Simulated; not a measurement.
An input (plane waves, PAW) for AcS (rocksalt structure) that has something wrong with it:

```yaml
crystal:
  lattice:
    - [0.0, 3.0454750746, 3.0454750746]
    - [3.0454750746, 0.0, 3.0454750746]
    - [3.0454750746, 3.0454750746, 0.0]
  atoms:
    - { symbol: Ac, position: [0.5, 0.5, 0.5] }
    - { symbol: S, position: [0.0, 0.0, 0.0] }
basis:
  ecutwfc: 600
  ecutrho_ratio: 5
kpoints:
  mp_grid: { grid: [10, 10, 10] }
hamiltonian:
  xc: pbe
scf:
  occupations: { method: gaussian, width: 0.05 }
  mixing_beta: 0.3
  max_iter: 60
output:
  forces: true
  stress: true
```

Launched as:
```sh
dft run input.yaml --threads 2 --pin off --max-ram 3072MiB --backend cpu --events-out ev --progress --plain --runs-dir out
```

**Question.** What is wrong with it?

**Answer.** A keyword of another program. Against the sound input: scf.mixing_beta: 0.3 (the cap on iterations is only a precaution).

What the program printed:

```
Error: YAML parse error: error: line 18 column 3: unknown field `mixing_beta`, expected one of max_iter, algorithm, n_extra_bands, self_checks, convergence, lower_state_search, omitted_lower_state_checks, lower_solution_reach, mixing, occupations, eigensolver, initial_density, exx
  --> <input>:18:3
   |
```

The input was refused before any iteration. Run time: 0.01 s on 2 threads of Arm Neoverse V1, with other jobs on the host, peak memory 0.06 GiB. The run before the change (PBE, 600 eV, 10×10×10 mesh) gave:

| run | P (GPa) | gap on the mesh (eV) | cell moment (μB) | largest force component (eV/Å) |
| --- | --- | --- | --- | --- |
| sound | 0.0 | metal | – | 0.000 |

This is a trial structure made by placing the elements on a prototype's sites, so it needn't be the stable form.

Of that run: The cell is a metal with an odd number of electrons, and spin polarisation wasn't tried.
